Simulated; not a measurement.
# CsCl-type FrCl

Level of theory: DFT, PBEsol, scalar-relativistic, no spin polarisation; plane waves to 600 eV with PAW datasets, Γ-centred 8×8×8 mesh, 0.05 eV Gaussian smearing. The datasets are the program's generated set soft_2.

```cif
data_structure
_symmetry_space_group_name_H-M 'P 1'
_symmetry_Int_Tables_number 1
_cell_length_a 4.2554
_cell_length_b 4.2554
_cell_length_c 4.2554
_cell_angle_alpha 90.000
_cell_angle_beta 90.000
_cell_angle_gamma 90.000
_cell_volume 77.06
loop_
_atom_site_label
_atom_site_type_symbol
_atom_site_fract_x
_atom_site_fract_y
_atom_site_fract_z
_atom_site_occupancy
Fr1 Fr 0.00000 0.00000 0.00000 1
Cl1 Cl 0.50000 0.50000 0.50000 1
```

The cell came from substitution into a structure type; no database entry of this phase was matched, which doesn't show that none exists.

At this volume the pressure is -1.1 GPa; it isn't quite the equilibrium of this level of theory.

Path: Γ–X–M–Γ–R–X | R–M, with Γ = (0.000, 0.000, 0.000), X = (0.000, 0.500, 0.000), M = (0.500, 0.500, 0.000), R = (0.500, 0.500, 0.500) in reciprocal vectors of the calculation's cell.

Question: Is it a metal or an insulator, and if it has a gap, where are the band edges on this path?

Answer: An insulator with a gap of 4.23 eV on the path, the valence band topping at Γ and the conduction band bottoming at Γ; the smallest direct gap is 4.23 eV.

Levels between -5 and 3 eV from the Fermi level at the path's named points:
| point | below E_F (eV) | above E_F (eV) |
| --- | --- | --- |
| Γ | -2.12 -2.12 -2.12 | 2.12 |
| X | -3.29 -2.38 -2.38 |  |
| M | -2.43 -2.43 -2.24 |  |
| R | -3.13 -3.13 -3.13 |  |

Formal charges Fr⁺, Cl⁻ balance and leave closed shells on every ion, so a band insulator is expected, and the gap is 4.23 eV.

Within 0.6 eV of the edges the projected states are 96 % Cl 3p at the top of the valence band and 80 % Fr 7s at the bottom of the conduction band. The lowest excitation takes an electron from Cl back to Fr, as in ionic insulators.

Semilocal functionals underestimate band gaps, commonly by a third or more. For elements this heavy, spin–orbit coupling would shift levels and gaps; it isn't included here.

Time and hardware: the PBEsol single point behind this (2 atoms in its input) took 5.1 s on 4 threads (processor not recorded). The program was a development build.
